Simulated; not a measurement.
Starting cell, SiO2 (space group P6_322):

```
CELL_PARAMETERS angstrom
      5.01187     0.00000     0.00000
     -2.50594     4.34041     0.00000
      0.00000     0.00000     8.53970
ATOMIC_POSITIONS crystal
  Si 0.66667 0.33333 0.93704
  Si 0.33333 0.66667 0.43704
  Si 0.66667 0.33333 0.56296
  Si 0.33333 0.66667 0.06296
  O  0.00000 0.41142 0.00000
  O  0.58858 0.00000 0.50000
  O  0.58858 0.58858 0.00000
  O  0.00000 0.58858 0.50000
  O  0.41142 0.00000 0.00000
  O  0.41142 0.41142 0.50000
  O  0.66667 0.33333 0.75000
  O  0.33333 0.66667 0.25000
```

The atoms are displaced by Q × the pattern below (from a DFPT mode at Γ, largest move 1; Q in Å), at fixed cell.

| atom | x | y | z |
|---|---|---|---|
| Si1 | 0.000 | 0.000 | 0.976 |
| Si2 | 0.000 | 0.000 | -0.976 |
| Si3 | 0.000 | 0.000 | 0.976 |
| Si4 | 0.000 | 0.000 | -0.976 |
| O5 | -0.287 | 0.498 | 0.000 |
| O6 | 0.575 | 0.000 | 0.000 |
| O7 | -0.287 | -0.498 | 0.000 |
| O8 | -0.287 | 0.498 | 0.000 |
| O9 | 0.575 | 0.000 | 0.000 |
| O10 | -0.287 | -0.498 | 0.000 |
| O11 | 0.000 | 0.000 | 1.000 |
| O12 | 0.000 | 0.000 | -1.000 |

Computed with LDA (plane waves to 420 eV, PAW, scalar-relativistic). k mesh 6×6×3 (Γ-centred), Fermi-Dirac smearing 0.05 eV. SiO2 was relaxed with its symmetry unable to fall. This structure of SiO2 comes from the Materials Project and wasn't matched to a measured cell, so whether it has been observed is unchecked; the measured ambient cells at hand have space group No. 92 or 136 or 152 or 180.

```csv
Q (Å),−dE/dQ from forces (eV/Å)
-0.100,13.864
-0.083,11.612
-0.067,9.329
-0.050,7.019
-0.033,4.690
-0.017,2.349
0.000,0.000
0.017,-2.349
0.033,-4.690
0.050,-7.019
0.067,-9.329
0.083,-11.612
0.100,-13.864
```

Task: What harmonic wavenumber does the curvature at Q = 0 give?

Result: 474 cm⁻¹. E″ = 140.98 eV/Å², M = Σ mᵢ|uᵢ|² = 170.7 u, ν̃ = 521.5·√(|E″|/M).

(A displaced cell: forces are minus the slopes of the energy, force constants its curvatures, and phonons follow from these.)
